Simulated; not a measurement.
The cell whose phonons are given is a generated cell of NbP: the first start was made by placing the elements on the sites of a structure type, and the end was not matched to a known phase here, so it may be hypothetical.

Phonons of a relaxed structure of NbP by density-functional perturbation theory (low response-accuracy setting, no LO–TO term) at Γ and zone-boundary points with q components 0 or ½ of the primitive reciprocal vectors. Level of theory: PBE (plane waves to 420 eV, PAW, scalar-relativistic). Γ-centred k-mesh 14×14×12, Fermi–Dirac smearing 0.05 eV. The values are rounded to 5 cm⁻¹; in metals and narrow-gap cells they move by 10 % and more with mesh and smearing.

```
NbP
1.0
    3.33029     0.00000     0.00000
   -1.66514     2.88411     0.00000
    0.00000     0.00000     3.34085
Nb P
1 1
Direct
  0.00000   0.00000   0.00000
  0.66667   0.33333   0.50000
```

Space group P-6m2 (No. 187), AFLOW prototype AB_hP2_187_d_a (B_h, as in WC).

Question: Is this structure dynamically stable at those wavevectors?

Answer: No instability shows at these points (nothing beyond 15i cm⁻¹, the threshold used here). Other wavevectors were not sampled, so this does not prove stability.

Question: Give the phonon wavenumbers.

Answer: 
| q | wavenumbers (cm⁻¹; i marks imaginary) |
|---|---|
| Γ | 0 (×3), 325, 360 (×2) |
| M (½, 0, 0) | 135, 220, 240, 335, 340, 370 |
| A (0, 0, ½) | 210 (×2), 260, 280 (×2), 385 |
| L (½, 0, ½) | 180, 190, 225, 320, 375, 380 |

No spin polarisation in the result.
